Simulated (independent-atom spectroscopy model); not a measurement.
Na₄Ge₂PbS₆: ion backscattering

Material: Na₄Ge₂PbS₆, density 3.416 g/cm³ (from a DFT-relaxed cell). Simulated ion backscattering from a thin film (Rutherford cross sections with L'Ecuyer screening, mean atomic weights, no energy loss or resonances); ideal resolution, and atoms about as light as the ion give no peak.

Input settings:

```yaml
task: "rbs"
elements: ["Na", "Ge", "Pb", "S"]
counts: [4, 2, 1, 6]
density: 3.416   # g/cm^3
ion: "Li"
ion_energy: 3.0   # MeV
scattering_angle: 160   # deg
```

Conditions: 3 MeV ⁷Li ions, scattering angle 160°.

| energy (keV) | assignment | relative intensity | kinematic factor | cross section (b/sr) |
| --- | --- | --- | --- | --- |
| 882 | Na | 6.1 | 0.2941 | 0.138 |
| 1265 | S | 21.2 | 0.4218 | 0.321 |
| 2060 | Ge | 30.4 | 0.6866 | 1.38 |
| 2631 | Pb | 100.0 | 0.8769 | 9.08 |
